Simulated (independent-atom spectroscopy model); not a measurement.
## X-ray reflectivity of Ga₂O₃ / Ag / HfO₂ / Si

Simulated: specular X-ray reflectivity by Parratt recursion with Névot-Croce roughness and Henke factors; no beam divergence or background; θ is the grazing angle of incidence, not 2θ. Photon energy 8047.8 eV; layers from the top.

| layer | density (g/cm³) | thickness (nm) | roughness of its top (nm) |
| --- | --- | --- | --- |
| Ga₂O₃ | 5.69 | 35.3 | 0.48 |
| Ag | 9.44 | 5.62 | 0.84 |
| HfO₂ | 9.52 | 6.68 | 0.59 |
| Si | 2.33 | substrate | 0.74 |

```tsv
θ (°)	log₁₀ R
0.07	0.00
0.09	-0.01
0.11	-0.01
0.13	-0.01
0.15	-0.01
0.17	-0.01
0.19	-0.01
0.21	-0.02
0.23	-0.02
0.25	-0.02
0.27	-0.03
0.29	-0.03
0.31	-0.05
0.33	-0.15
0.35	-0.50
0.37	-0.28
0.39	-1.13
0.41	-0.47
0.43	-0.56
0.45	-1.48
0.47	-1.29
0.49	-1.14
0.51	-1.54
0.53	-1.90
0.55	-2.18
0.57	-2.94
0.59	-1.73
0.61	-1.49
0.63	-1.72
0.65	-2.66
0.67	-2.16
0.69	-1.75
0.71	-1.84
0.73	-2.47
0.75	-3.72
0.77	-2.45
0.79	-2.39
0.81	-2.83
0.83	-3.09
0.85	-2.66
0.87	-2.70
0.89	-3.44
0.91	-3.45
0.93	-2.69
0.95	-2.58
0.97	-2.89
0.99	-4.26
1.01	-3.40
1.03	-2.91
1.05	-2.96
```

The reflectivity stays below one half from 0.39° on. Away from its ends the grid shows 9 minima deeper than 0.02 in log₁₀ R, and log₁₀ R is -3.0 at 1.05°.
